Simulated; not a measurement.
MgS:
```yaml
crystal:
  lattice:
    - [0.00000, 2.59090, 2.59090]
    - [2.59090, 0.00000, 2.59090]
    - [2.59090, 2.59090, 0.00000]
  atoms:
    - { symbol: Mg, position: [0.00000, 0.00000, 0.00000] }
    - { symbol: S, position: [0.50000, 0.50000, 0.50000] }
```

Relaxed with PBEsol. PBEsol in a plane-wave PAW code gives a gap of 2.73 eV.

Task: What gap does HSE06 give on the same cell (PAW)?

Result: 3.83 eV, 1.10 eV more. The hybrid was solved on a coarser mesh and at special points; its gap is the smallest among all of these.

| k | v1 PBEsol | c1 PBEsol | v1 HSE06 | c1 HSE06 |
|---|---|---|---|---|
| Γ | 0.00 | 3.69 | … | … |
| X | -1.73 | 2.73 | -1.87 | 3.83 |
| L | -0.61 | 4.41 | … | … |
| W | -2.42 | 5.25 | … | … |
| K | -1.40 | 3.83 | … | … |

Task: Top valence (v1) and lowest conduction level (c1) in eV from each method's valence maximum (which need not be a listed point): supply the withheld HSE06 values.

Result: 
- K, v1 HSE06: -1.51
- K, c1 HSE06: 4.97
- L, v1 HSE06: -0.66
- L, c1 HSE06: 5.58
- Γ, v1 HSE06: 0.00
- Γ, c1 HSE06: 4.93
- W, v1 HSE06: -2.55
- W, c1 HSE06: 6.45

Cost on shared cores: the PBEsol run (SCF on a 9×9×9 mesh, then bands and DOS) roughly 7 core-seconds, the HSE06 run (SCF on 7×7×7, then a few points) very roughly 50 core-seconds; the tasks are unlike.

Space group Fm-3m (rock salt). The PBEsol relaxation kept the symmetry of its start; phonons on a q-mesh show no instability.

Potentials: the earlier of the program's two PAW sets. The files were generated under PBE; for other functionals the program regenerates the frozen cores, and for LDA and PBEsol the local potential too.
